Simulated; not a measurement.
A run. Input:

Input:
```yaml
crystal:
  lattice:
    - [2.8399550119, 0.0, 0.0]
    - [0.0, 2.8399550119, 0.0]
    - [0.0, 0.0, 2.8399550119]
  atoms:
    - { symbol: Co, position: [0.0, 0.0, 0.0] }
    - { symbol: Ga, position: [0.5, 0.5, 0.5] }
kpoints:
  mp_grid: { grid: [14, 14, 14] }
  band_path:
    path:
      - [[0.0, 0.0, 0.0], [0.0, 0.5, 0.0], [0.5, 0.5, 0.0], [0.0, 0.0, 0.0], [0.5, 0.5, 0.5], [0.0, 0.5, 0.0]]  # Γ-X-M-Γ-R-X
      - [[0.5, 0.5, 0.5], [0.5, 0.5, 0.0]]  # R-M
    npoints: 18
basis: { xc_grid: 2 }
hamiltonian:
  xc: pbesol
  pseudopotentials: { kind: paw }
scf:
  n_extra_bands: 8
  convergence: { dr2_threshold: 0.0000000001 }
  occupations: { method: gaussian, width: 0.1 }
checkpoint: { write: metal.run }
output:
  forces: true
  stress: true
  eigenvalues: true
  cutoff_correction: 700 eV
  dos:
    e_range: [-15.0, 12.0]
    de: 0.05
    nscf_kmesh: { grid: [22, 22, 22] }
    projected: { site_lists: { cell: [Co, Ga] } }
```

Output (shortened):

```
Pseudopotential: Co, paw, valence charge 17
Pseudopotential: Ga, paw, valence charge 13
Functional definition: PBEsol
Crystal: 2 atoms, lattice volume = 22.905 Å³
Basis set: ecut = 420 eV, 461 PW (Γ), exchange–correlation on 40×40×40 points (8 copies of the dense FFT grid, shifted against one another)
Bands: 23, of which v1, the nominal top of the filled ones, is band 15 counted from 1 (14 counted from 0)
Symmetry: 48 space group operations
Space group: Pm-3m (ITA 221), of the structure as read, at distance tolerance 2.8e-5 Å
k-points: 120 of 2744
SCF iter   1: F=—  HF=-8836.871414 eV  |F-HF|=—  |Δ(HF+E_count)|=         —  Δρ=2.45e-2  dr2=8.48e-2  ethr=1.77e-3  ⟨swp⟩=5.2  Hψ=11945  notcnv=0  defer=101
preconditioner: auto → none
SCF iter   2: F=—  HF=-8836.863196 eV  |F-HF|=—  |Δ(HF+E_count)|=   8.22e-3  Δρ=1.22e-2  dr2=2.44e-2  ethr=2.83e-4  ⟨swp⟩=2.0  Hψ=4051  notcnv=0  defer=110
SCF iter   3: F=—  HF=-8836.860784 eV  |F-HF|=—  |Δ(HF+E_count)|=   2.41e-3  Δρ=2.15e-3  dr2=5.77e-4  ethr=8.14e-5  ⟨swp⟩=1.1  Hψ=2535  notcnv=0  defer=110
SCF iter   4: F=—  HF=-8836.860407 eV  |F-HF|=—  |Δ(HF+E_count)|=   3.78e-4  Δρ=7.03e-4  dr2=8.58e-5  ethr=1.92e-6  ⟨swp⟩=2.1  Hψ=3651  notcnv=0  defer=110
SCF iter   5: F=—  HF=-8836.860358 eV  |F-HF|=—  |Δ(HF+E_count)|=   4.85e-5  Δρ=1.60e-4  dr2=1.11e-6  ethr=2.86e-7  ⟨swp⟩=2.0  Hψ=3130  notcnv=0  defer=110
SCF iter   6: F=—  HF=-8836.860363 eV  |F-HF|=—  |Δ(HF+E_count)|=   5.03e-6  Δρ=1.52e-5  dr2=2.53e-8  ethr=3.71e-9  ⟨swp⟩=2.0  Hψ=4323  notcnv=0  defer=110
SCF iter   7: F=-8836.860363 eV  HF=-8836.860363 eV  |F-HF|=3.64e-12  |Δ(HF+E_count)|=  4.89e-10  Δρ=8.54e-7  dr2=4.08e-11  ethr=1.00e-12  ⟨swp⟩=7.9  Hψ=15683  notcnv=0
SCF 1 converged in 7 iterations: F = -8836.860363 eV  dr2 = 4.08e-11
NSCF: frozen V_eff on 110 k-points
NSCF: frozen V_eff on 364 k-points
SCF converged after 7 iterations
Free energy (F): -8836.860363 eV
Harris-Foulkes:  -8836.860363 eV  (|F-HF|=3.64e-12)
Internal energy: -8836.853863 eV  (E = F + TS)
E sigma→0 (E₀):  -8836.857113 eV
Entropy (-TS):   -0.006500 eV (-3.250 meV/atom)
Estimated correction to a cutoff of 700 eV: -0.004961 eV
Fermi energy:    17.597481 eV
--- Per-component energies (eV) ---
  E_band       = -197.080858
  E_kinetic    = 575.516381
  E_local      = -4397.589653  (includes V_loc(G=0)·N_el)
  E_nonlocal   = 887.288194
  E_hartree    = 1954.370302
  E_xc         = -228.138841
  E_vxc        = -265.169900  (∫ρ·V_xc dr)
  E_paw        = -3436.306228  (= ΣΔE_a)
  E_vpaw       = -905.866233  (= ΣTr[D̂ρ^β])
  E_aug_tail   = -0.000113  (compensation charges beyond the density's cutoff)
  E_ewald      = -4193.045302
  E_core_change = 1.051397  (= ΣΔE_core)
  E_smearing   = -0.006500  (= −TS)
  E_closure    =  0.000000  (closes the sum)
  Σ components = -8836.860363   (vs F -8836.860363, Δ=0.00e0)
  [band-id]    e_kinetic+e_local+e_nonlocal+2·e_hartree+e_vxc+e_vpaw+e_augmentation_tail = -197.080721   (vs E_band -197.080858, Δ=1.36e-4)
--- Forces (eV/Å), atoms counted from 1 ---
  atom   1  Co     0.00000000     0.00000000     0.00000000
  atom   2  Ga     0.00000000     0.00000000     0.00000000
  max |Σ_I F_I| component: 0.0 eV/Å
--- Stress (GPa, compression-positive) ---
       -0.017201       0.000000       0.000000
        0.000000      -0.017201       0.000000
        0.000000       0.000000      -0.017201
  P = ⅓ Tr σ = -0.0172 GPa (-0.172 kbar)
--- Band table (eV; the first three rows and the last of 120) ---
  k-point 0: bands = ["-76.8530", "-40.2980", "-40.2980", "-40.2980", "2.3739", "2.3739", "2.7643", "2.7643", "2.7643", "5.1110", "14.8521", "14.8521", "16.8197", "16.8197", "16.8197", "22.8587", "22.8587", "22.8587", "28.8291", "28.8291", "30.7158", "40.6701", "40.6701"]
  k-point 1: bands = ["-76.8528", "-40.3003", "-40.2978", "-40.2978", "2.3771", "2.3890", "2.7588", "2.7588", "2.7656", "5.2106", "14.8349", "14.8628", "16.7484", "16.7484", "16.8197", "22.1107", "23.0390", "23.0390", "28.8433", "29.3393", "31.2024", "39.7894", "40.1883"]
  k-point 2: bands = ["-76.8523", "-40.3067", "-40.2973", "-40.2973", "2.3861", "2.4303", "2.7435", "2.7435", "2.7693", "5.5098", "14.7427", "14.8929", "16.5626", "16.5626", "16.8200", "20.6208", "23.5521", "23.5521", "28.8858", "29.8414", "32.9748", "38.2533", "38.6054"]
  k-point 119: bands = ["-76.8430", "-40.3347", "-40.3347", "-40.3347", "2.4712", "2.4712", "2.4712", "2.9488", "2.9488", "13.2447", "13.2447", "13.2447", "17.3559", "17.3559", "18.4505", "21.4487", "21.4487", "21.4487", "22.5577", "22.5577", "22.5577", "26.4994", "53.4476"]
```

Cost: about 11 core-seconds (a rough figure) on shared cores.

The PBEsol relaxation kept the symmetry of its start; of distortions, only those at the zone centre were tested. The run is not spin-polarised. Spin–orbit coupling is left out wherever it is not named.

Potentials: the later of the program's two PAW sets.

The program is a plane-wave DFT code.
